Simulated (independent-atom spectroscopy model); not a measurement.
# X-ray reflectivity of W / SiO₂

Calculated: specular X-ray reflectivity by Parratt recursion with Névot-Croce roughness and Henke factors; no beam divergence or background; θ is the grazing angle of incidence, not 2θ. Photon energy 17479.3 eV; layers from the top.

| layer | density (g/cm³) | thickness (nm) | roughness of its top (nm) |
| --- | --- | --- | --- |
| W | 16.46 | 1.89 | 0.5 |
| SiO₂ | 2.2 | substrate | 0.63 |

(θ (°), log₁₀ R): (0.100, -0.14), (0.150, -0.58), (0.200, -0.85), (0.250, -1.08), (0.300, -1.30), (0.350, -1.51), (0.400, -1.72), (0.450, -1.93), (0.500, -2.15), (0.550, -2.37), (0.600, -2.61), (0.650, -2.85), (0.700, -3.11), (0.750, -3.38), (0.800, -3.67), (0.850, -3.98), (0.900, -4.30), (0.950, -4.63), (1.000, -4.95), (1.050, -5.22), (1.100, -5.43), (1.150, -5.56), (1.200, -5.67), (1.250, -5.78), (1.300, -5.89), (1.350, -6.03), (1.400, -6.19), (1.450, -6.36), (1.500, -6.56), (1.550, -6.76), (1.600, -6.98), (1.650, -7.22), (1.700, -7.46), (1.750, -7.71), (1.800, -7.97), (1.850, -8.23), (1.900, -8.49), (1.950, -8.75)

The reflectivity stays below one half from 0.15° on. Away from its ends the grid shows no minima deeper than 0.02 in log₁₀ R, and log₁₀ R is -8.7 at 1.95°.
